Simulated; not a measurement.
BaClF (space group P4/nmm)

```xyz
12
Lattice="8.5671 0.0000 0.0000 4.2836 4.2836 0.0000 0.0000 0.0000 7.0381" Properties=species:S:1:pos:R:3 pbc="T T T"
Ba     8.5671     2.1418     5.5898
Ba     4.2836     2.1418     5.5898
Ba     2.1418     0.0000     1.4483
Ba     6.4254     0.0000     1.4483
Cl     2.1418     0.0000     4.5680
Cl     6.4254     0.0000     4.5680
Cl     8.5671     2.1418     2.4701
Cl     4.2836     2.1418     2.4701
F      0.0000     0.0000     0.0000
F      4.2836     0.0000     0.0000
F     10.7089     2.1418     0.0000
F      6.4254     2.1418     0.0000
```

The atoms are displaced by Q × the pattern below (from a DFPT mode at M = (0.5, 0.5, 0.0), largest move 1; Q in Å), at fixed cell. It is one choice among 2 degenerate patterns. (q is in reciprocal vectors of the primitive cell; the cell shown is doubled to hold the pattern.)

```csv
atom,x,y,z
Ba3,0.000,0.000,0.081
Ba4,0.000,0.000,-0.081
Cl5,0.000,0.000,-0.097
Cl6,0.000,0.000,0.097
F9,-1.000,0.000,0.000
F10,1.000,0.000,0.000
F11,0.000,1.000,0.000
F12,0.000,-1.000,0.000
```

Atoms not listed stay in place.

Calculation: LDA (plane waves to 420 eV, PAW, scalar-relativistic). k mesh 8×8×5 (Γ-centred), Fermi-Dirac smearing 0.05 eV. The energy includes the smearing's −TS. BaClF was relaxed with its symmetry unable to fall. ΔE is measured from the undisplaced structure.

```
Q (Å)    ΔE (meV/cell)
-------  -------------
-0.2800       withheld
-0.2333            758
-0.1867            477
-0.1400            265
-0.0933            116
-0.0467             29
0.0000               0
0.0467              29
0.0933             116
0.1400             265
0.1867             477
0.2333             758
0.2800        withheld
```

Task: Fit an even polynomial form (powers 2, 4) to the given rows and predict ΔE at Q = -0.2800.

Result: Least squares on the 11 given rows: ΔE = (13260)·Q² + (12160)·Q⁴, in meV/cell with Q in Å; root-mean-square residual 0.3 meV/cell. At -0.2800 the fit gives 1114 meV/cell; the calculation gives 1114 meV/cell, the same to the digits shown. The quadratic term alone would give 1040 meV/cell.

(For displaced atoms, the force is minus the slope of the energy, and its curvature is a force constant, which sets phonon frequencies.)
